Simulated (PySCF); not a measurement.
**CdTe (SMILES [Cd]=[Te]): properties at several levels of theory**

| quantity | value | level | conditions |
|---|---|---|---|
| dipole moment | 5.37 D | M06-2X/def2-TZVPD, PySCF | [1] |
| dipole moment | 4.56 D | PBE/def2-TZVPD, PySCF | [1] |
| dipole moment | 5.22 D | PBE0/def2-TZVPD, PySCF | [1] |
| highest occupied level | -6.80 eV | M06-2X/def2-TZVPD, PySCF | [1] |
| highest occupied level | -4.94 eV | PBE/def2-TZVPD, PySCF | [1] |
| highest occupied level | -5.79 eV | PBE0/def2-TZVPD, PySCF | [1] |
| mean static polarisability | 94.7 bohr³ | M06-2X/def2-TZVPD, PySCF | [1] |
| mean static polarisability | 95.5 bohr³ | PBE/def2-TZVPD, PySCF | [1] |
| mean static polarisability | 95.6 bohr³ | PBE0/def2-TZVPD, PySCF | [1] |
| orbital gap | 3.35 eV | M06-2X/def2-TZVPD, PySCF | [1] |
| orbital gap | 0.24 eV | PBE/def2-TZVPD, PySCF | [1] |
| orbital gap | 1.78 eV | PBE0/def2-TZVPD, PySCF | [1] |

[1] gas phase, diatomic molecule held as a closed-shell singlet (a triplet may lie close or lower and isn't compared here), geometry PBE0-D3(BJ)/def2-TZVP.

Each value carries the errors of the level beside it; levels differ from row to row.
